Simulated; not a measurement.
## RaAu₃ in the BiF3-type structure

Level of theory: DFT, PBEsol, scalar-relativistic, no spin polarisation; plane waves to 600 eV with PAW datasets, 8×8×8 k-mesh, Gaussian smearing of 0.05 eV; PAW files: the program's generated set soft_2.

```
Ra Au
1.0
     0.00000    3.67793    3.67793
     3.67793    0.00000    3.67793
     3.67793    3.67793    0.00000
Ra Au
1 3
Direct
  0.00000 0.00000 0.00000
  0.50000 0.50000 0.50000
  0.25000 0.25000 0.25000
  0.75000 0.75000 0.75000
```

This is a trial structure made by placing the elements on a prototype's sites, so it needn't be the stable form.

Cell and atoms are those of this level's equilibrium.

Path: Γ–X–U | K–Γ–L–W–X, with Γ = (0.000, 0.000, 0.000), X = (0.500, 0.000, 0.500), U = (0.625, 0.250, 0.625), K = (0.375, 0.375, 0.750), L = (0.500, 0.500, 0.500), W = (0.500, 0.250, 0.750) in reciprocal vectors of the calculation's cell.

Question: Is it a metal or an insulator, and if it has a gap, where are the band edges on this path?

Answer: A metal: bands cross the Fermi level.

Bands as a text map, energy in eV from the Fermi level (dashes), each leg drawn with the same width:
```
  4.86 | *              *     *    *              *     
  4.57 |*  *              *   ***  ***           *      
  4.29 |                 *    *  **   *         *       
  4.00 |                   * *    *    *** *****        
  3.71 |                  *                  *  *       
  3.43 |* *                ** ****        ***    *      
  3.14 |                    **                    *     
  2.86 | *               * **            *         *    
  2.57 |                  *  *                      *   
  2.29 |***   ************    *****                  ***
  2.00 |  *  *    ******          ***   *            *  
  1.71 |   **                *     *********        *   
  1.43 |   *                            *               
  1.14 |                                    *      *    
  0.86 |                    *            *   *    *     
  0.57 |**  *                 ***                *      
  0.29 |  *                  *   *        *   ***       
  0.00 |---***-------------*---------------*------------
 -0.29 |      ******        *     *         *     ******
 -0.57 |            **    **       *         *****      
 -0.86 |      *      ******                   *****     
 -1.14 |       ******   *           **********   *******
 -1.43 |          *******                          ***  
 -1.71 |       ***                          *         **
 -2.00 |   ****          *          ****************    
 -2.29 |****************************      **************
 -2.57 |************************************************
 -2.86 | **  ************** **     ***    **************
        Γ      X      UK       Γ       L       W       X
```

The calculation's cell holds 77 valence electrons, an odd number. Without magnetic order each band takes two, so one stays part-filled and the crystal must be a metal.

For elements this heavy, spin–orbit coupling would shift levels and gaps; it isn't included here.

Cost: the PBEsol single point behind this (4 atoms in its input) took 23 s on 4 threads (processor not recorded). The program was a development build.
